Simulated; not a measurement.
A starting guess for TiTe$_{2}$:

```xyz
3
Lattice="1.7323 1.0002 6.7073 -1.7323 1.0002 6.7073 0.0000 -2.0003 6.7073" Properties=species:S:1:pos:R:3 pbc="T T T"
Ti     0.0000     0.0000     0.0000
Te     0.0000     0.0000    15.1378
Te     0.0000     0.0000    11.6909
```

### Question
What pressure and largest force component does PBE+D3(BJ) (plane waves, PAW) find here?

### Answer
12.1 GPa and 1.74 eV/Å.

### Question
Cell and atoms are relaxed under the start's symmetry. What changes?

### Answer
The volume grows by 11.0 % and the energy changes by -139 meV/atom; space group R3m. Structure at the end of this first relaxation, on a coarse k-mesh:
```xyz
3
Lattice="1.8493 1.0677 6.5337 -1.8493 1.0677 6.5337 0.0000 -2.1354 6.5337" Properties=species:S:1:pos:R:3 pbc="T T T"
Ti     0.0000     0.0000     0.0084
Te     0.0000     0.0000    14.8261
Te     0.0000     0.0000    11.2997
```

The cell is a constructed one: a structure type filled with these elements; neither database checked (COD, Materials Project) lists it. COD files the formula under space group No. 164. Its standing as an ambient phase is unchecked. The PBE+D3(BJ) relaxation kept the symmetry of its start; its stability against distortions is not shown here. No spin polarisation was allowed. Spin–orbit coupling is left out wherever it is not named.

Potentials: the later of the program's two PAW sets.
